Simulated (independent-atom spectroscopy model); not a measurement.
# La₂Ga₅Cu₃: electron backscattering and penetration

Material: La₂Ga₅Cu₃, density 7.224 g/cm³ (from a DFT-relaxed cell). Monte Carlo simulation with 6000 electron tracks, free-atom Dirac elastic cross sections and the Joy-Luo stopping power; no straggling, secondaries or channelling.

Beam tilt 0° from the normal.

```tsv
beam (keV)	backscatter coefficient	mean exit energy / beam energy	depth holding 99 % of tracks (nm)	median deposition depth (nm)	radius holding 90 % of exits (nm)
10	0.35	0.71	430	130	230
15	0.34	0.71	820	250	450
50	0.35	0.71	5900	1800	3400
```

Run: 2.7 s of CPU time on 1 thread of Intel(R) Xeon(R) Processor @ 2.60GHz (shared host), peak memory 0.87 GiB.
